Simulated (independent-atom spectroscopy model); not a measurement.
## X-ray reflectivity of ZrN / V / Al₂O₃

Calculated: specular X-ray reflectivity by Parratt recursion with Névot-Croce roughness and Henke factors; no beam divergence or background; θ is the grazing angle of incidence, not 2θ. Photon energy 8047.8 eV; layers from the top.

```tsv
layer	density (g/cm³)	thickness (nm)	roughness of its top (nm)
ZrN	7.08	1.65	0.55
V	5.4	3.61	0.34
Al₂O₃	3.95	substrate	0.65
```

(θ (°), log₁₀ R): (0.100, -0.02), (0.150, -0.03), (0.200, -0.04), (0.250, -0.07), (0.300, -0.45), (0.350, -0.83), (0.400, -1.08), (0.450, -1.29), (0.500, -1.49), (0.550, -1.68), (0.600, -1.88), (0.650, -2.07), (0.700, -2.25), (0.750, -2.44), (0.800, -2.61), (0.850, -2.76), (0.900, -2.89), (0.950, -2.99), (1.000, -3.07), (1.050, -3.14), (1.100, -3.20), (1.150, -3.26), (1.200, -3.33), (1.250, -3.40), (1.300, -3.49), (1.350, -3.59), (1.400, -3.69), (1.450, -3.81), (1.500, -3.93), (1.550, -4.06), (1.600, -4.19), (1.650, -4.33), (1.700, -4.46), (1.750, -4.59), (1.800, -4.71), (1.850, -4.82), (1.900, -4.93), (1.950, -5.03), (2.000, -5.14), (2.050, -5.25)

The reflectivity stays below one half from 0.3° on. Away from its ends the grid shows no minima deeper than 0.02 in log₁₀ R, and log₁₀ R is -5.2 at 2.05°.
